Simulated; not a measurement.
SnS (rock salt), conventional cell a = b = c = 5.744 Å, α = β = γ = 90.00°. The calculation uses the primitive cell of 2 atoms, to which meshes and values per cell refer.

Equation-of-state scan: isotropic scaling of the cell above, V₀ being its volume. Symmetry pins the atoms to their sites.

Method: PBEsol (plane waves to 420 eV, PAW, scalar-relativistic). k mesh 14×14×14 (Γ-centred), Fermi-Dirac smearing 0.05 eV. The energy includes the smearing's −TS. Stress and pressure are positive under compression. SnS was relaxed with its symmetry unable to fall. The relaxation of SnS began in P3_121 and ended in this group. This is one of several known forms of SnS; the measured ambient cells at hand have space group No. 62. ΔE is measured from the relaxed starting cell.

The scan covers V/V₀ from 0.840 to 1.160 in 13 points.

Q: What is the fitted pressure derivative B₀′?

A: 4.0.

Q: What bulk modulus B₀ follows from a third-order Birch-Murnaghan fit?

A: 60.3 GPa.

(Under strain, the slope of the energy per volume gives the stress and its curvature an elastic modulus.)
